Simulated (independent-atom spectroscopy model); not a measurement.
**X-ray reflectivity of MoSe₂ / TiSi₂ / GaN**

Simulated: specular X-ray reflectivity by Parratt recursion with Névot-Croce roughness and Henke factors; no beam divergence or background; θ is the grazing angle of incidence, not 2θ. Photon energy 8047.8 eV; layers from the top.

```csv
layer,density (g/cm³),thickness (nm),roughness of its top (nm)
MoSe₂,6.5,2.4,0.59
TiSi₂,3.51,10.1,0.56
GaN,6.15,substrate,0.95
```

(θ (°), log₁₀ R): (0.100, -0.02), (0.150, -0.03), (0.200, -0.04), (0.250, -0.07), (0.300, -0.19), (0.350, -0.92), (0.400, -0.98), (0.450, -1.24), (0.500, -1.65), (0.550, -2.12), (0.600, -2.25), (0.650, -2.15), (0.700, -2.13), (0.750, -2.22), (0.800, -2.41), (0.850, -2.67), (0.900, -2.91), (0.950, -3.01), (1.000, -3.02), (1.050, -3.05), (1.100, -3.15), (1.150, -3.32), (1.200, -3.54), (1.250, -3.76), (1.300, -3.91), (1.350, -3.99), (1.400, -4.07), (1.450, -4.19), (1.500, -4.37), (1.550, -4.62), (1.600, -4.88), (1.650, -5.08), (1.700, -5.19), (1.750, -5.29), (1.800, -5.43), (1.850, -5.61), (1.900, -5.80), (1.950, -5.89), (2.000, -5.90), (2.050, -5.88)

The reflectivity stays below one half from 0.35° on. Away from its ends the grid shows 1 minimum deeper than 0.02 in log₁₀ R, and log₁₀ R is -5.9 at 2.05°.
